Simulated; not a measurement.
MgGa2O4:
```
CELL_PARAMETERS angstrom
      0.00000     4.22474     4.22474
      4.22474     0.00000     4.22474
      4.22474     4.22474     0.00000
ATOMIC_POSITIONS crystal
  Ga 0.62500 0.62500 0.62500
  Ga 0.12500 0.62500 0.62500
  Ga 0.62500 0.12500 0.62500
  Ga 0.62500 0.62500 0.12500
  Mg 0.25000 0.25000 0.25000
  Mg 0.00000 0.00000 0.00000
  O  0.86393 0.86393 0.86393
  O  0.40820 0.86393 0.86393
  O  0.86393 0.40820 0.86393
  O  0.86393 0.86393 0.40820
  O  0.38607 0.38607 0.38607
  O  0.84180 0.38607 0.38607
  O  0.38607 0.84180 0.38607
  O  0.38607 0.38607 0.84180
```

Relaxed with PBE. Special points in fractions of this cell's reciprocal vectors: Γ (0.000, 0.000, 0.000); X (0.500, 0.000, 0.500); U (0.625, 0.250, 0.625); K (0.375, 0.375, 0.750); L (0.500, 0.500, 0.500); W (0.500, 0.250, 0.750).

Question: List the band energies nearest the valence-band maximum at these points for DFT-PBE with PAW potentials.

Answer: In eV from the valence-band maximum; about four levels below and three above (degenerate sets whole), none deeper than 8.9 eV; points with the same levels are listed once.

| k | below | above |
|---|---|---|
| Γ | -0.21 -0.21 0.00 0.00 0.00 | 3.13 5.98 5.98 5.98 |
| X | -0.29 -0.29 -0.11 -0.11 | 6.35 6.35 7.69 7.69 |
| U | -0.53 -0.38 -0.35 -0.07 | 6.39 6.67 7.27 |
| L | -0.35 -0.35 -0.32 -0.07 -0.07 | 5.58 6.30 7.39 7.39 |
| W | -0.48 -0.48 -0.27 -0.27 | 6.65 6.65 7.42 7.42 |

Space group Fd-3m (spinel). The PBE relaxation kept the symmetry of its start. Spin–orbit coupling is left out wherever it is not named.

Potentials: the later of the program's two PAW sets.
